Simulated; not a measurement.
According to plane-wave PAW PBEsol, InGaP2 in the trigonal phase (R3m; In on 3a, Ga on 3a, P on 3a, P on 3a) relaxes to a = 3.999 Å, c = 19.682 Å. In has 4 nearest neighbours from 2.49 Å (tetrahedral); Ga has 4 nearest neighbours from 2.35 Å (tetrahedral); P on 3a has 4 nearest neighbours from 2.35 Å (tetrahedral); P on 3a has 4 nearest neighbours from 2.42 Å (tetrahedral). Against the elements it lies at -26 kJ/mol of atoms, with no fitted shifts.

The Kohn–Sham gap is 0.66 eV (direct). The valence maximum lies at Γ and the conduction minimum at Γ. HSE06 on the same cell gives 1.55 eV. Gap from PBEsol with spin–orbit coupling: 0.62 eV. The electron mass is 0.070, 0.070, 0.11 mₑ (principal values).

An equation-of-state fit gives a bulk modulus of 73.2 GPa. The relaxed-ion elastic constants in GPa are C11 = 131, C12 = 45.3, C13 = 40.0, C14 = -11.5, C33 = 149, C44 = 35.5. The elastic constants imply a Debye temperature near 348 K. Perturbation theory gives ε∞ = 11.3 (xx = yy), 11.3 (zz). Born charges are In +2.40, Ga +2.30, P -2.41 to -2.28 e. Without the LO–TO term the highest mode at Γ lies at 352 cm^-1.

The first step of the workflow began from a Materials Project structure, measured or hypothetical; the Crystallography Open Database copy checked does not list it. With In and Ga taken as one species the cell has the higher symmetry F-43m, so it may be an ordered model of a mixed-site phase. Its standing as an ambient phase is unchecked. The PBEsol relaxation kept the symmetry of its start; its stability against distortions is not shown here. The references are the lowest solids computed at this level, not always the standard phases. Spin–orbit coupling is left out wherever it is not named.

Potentials: the later of the program's two PAW sets.
